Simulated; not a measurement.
PrSb:
```
CELL_PARAMETERS angstrom
      0.00000     3.14494     3.14494
      3.14494     0.00000     3.14494
      3.14494     3.14494     0.00000
ATOMIC_POSITIONS crystal
  Sb 0.50000 0.50000 0.50000
  Pr 0.00000 0.00000 0.00000
```
Starting moments (μB, in the order of the atoms Sb Pr): -0.2 2.1.

Relaxed with PBEsol. Special points in fractions of this cell's reciprocal vectors: Γ (0.000, 0.000, 0.000); X (0.500, 0.000, 0.500); U (0.625, 0.250, 0.625); K (0.375, 0.375, 0.750); L (0.500, 0.500, 0.500); W (0.500, 0.250, 0.750).

Question: List the band energies nearest the Fermi level at these points for plane-wave PAW PBEsol.

Answer: In eV from the Fermi level; about four levels below and three above (degenerate sets whole), none deeper than 8.9 eV; points with the same levels are listed once.

```tsv
k	below	above
Γ ↑	-0.43 -0.43 -0.43	0.13 0.13 0.13
X ↑	-0.75 -0.62 -0.41 -0.08	0.04 0.36 0.39
U ↑	-1.71 -1.15 -0.11 -0.09	0.08 0.37 0.40
L ↑	-1.71 -1.71 -0.09 -0.09	0.01 0.34 0.43 0.43
W ↑	-1.60 -1.60 -0.12 -0.07	0.10 0.33 0.39
Γ ↓	–	0.08 0.08 0.08
X ↓	-1.68 -0.35 -0.31 -0.21	1.30 1.37 1.42
U ↓	-8.26 -1.99 -1.63 -1.01	0.94 1.27 1.35
L ↓	-7.75 -3.50 -1.65 -1.65	1.15 1.34 1.34
W ↓	-8.24 -1.85 -1.51 -1.51	1.17 1.28 1.38
```

Space group Fm-3m (rock salt). The workflow started from an entry of the Crystallography Open Database (COD). Whether it is the stable phase at ambient conditions was not checked. The PBEsol relaxation kept the symmetry of its start; whether a distortion lowers the energy is not shown. Magnetic state: ferromagnetic, the only order run, not a proven ground state. The cell computed holds one magnetic atom, so no antiferromagnetic order was within reach. The 4f shell is in the valence, and the state reached may lie above the lowest one. Other orbital occupations within this spin state were not tried. No Hubbard U is applied. Point labels and valley counts follow the cell and symmetry of the run, lower than the named group. Scalar-relativistic: spin–orbit coupling is off unless named, which matters more the heavier the elements.

Potentials: the later of the program's two PAW sets.
